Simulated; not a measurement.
Question: SrSnO₃ (cubic perovskite, Pm-3m) is relaxed with r²SCAN (plane waves, PAW). What lattice parameters of the conventional cell result?

Answer: a = 4.060 Å.

Question: Is it a metal or does it have a gap at this level?

Answer: A gap of 2.20 eV, indirect.

The cell is a constructed one: a structure type filled with these elements; the Crystallography Open Database files this formula in space group No. 221, but the cells were not matched. Its standing as an ambient phase is unchecked. The cell was relaxed with r²SCAN under the symmetry of its start; its stability against distortions is not shown here. Scalar-relativistic: spin–orbit coupling is off unless named, which matters more the heavier the elements.

Potentials: the later of the program's two PAW sets.
